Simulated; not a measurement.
BAs (zinc blende, space group No. 216) at seven volumes, the unnamed program at the PBE level (PAW), scaled uniformly. One row is withheld.

```csv
V (Å³/atom),P (GPa),gap on the k-mesh (eV)
12.652,15.06,1.11
13.069,9.25,1.14
13.486,?,?
13.903,0.01,1.20
14.320,-3.64,1.23
14.737,-6.77,1.26
15.154,-9.45,1.28
```

Q: Fit the shown pressures and predict the withheld one.

A: P = (3/2)B₀(x^(7/2) − x^(5/2))[1 + (3/4)(B′ − 4)(x − 1)] with x = (V₀/V)^(2/3). Least squares on the six rows gives V₀ = 13.904 Å³/atom, B₀ = 131 GPa, B′ = 4.14. At V = 13.486, x = 1.0206 and P = 4.26 GPa. The run itself gave 4.28 GPa.

Q: Do the same for the gap.

A: A parabola in y = ln(V/V₀) gives E_g = 1.20 + (1.0)y + (0)y² eV; at y = -0.0305 that is 1.17 eV. The run gave 1.17 eV.

Space group F-43m (zinc blende). The cell was relaxed with PBE under the symmetry of its start. Scalar-relativistic: spin–orbit coupling is off unless named, which matters more the heavier the elements.

Potentials: the later of the program's two PAW sets.
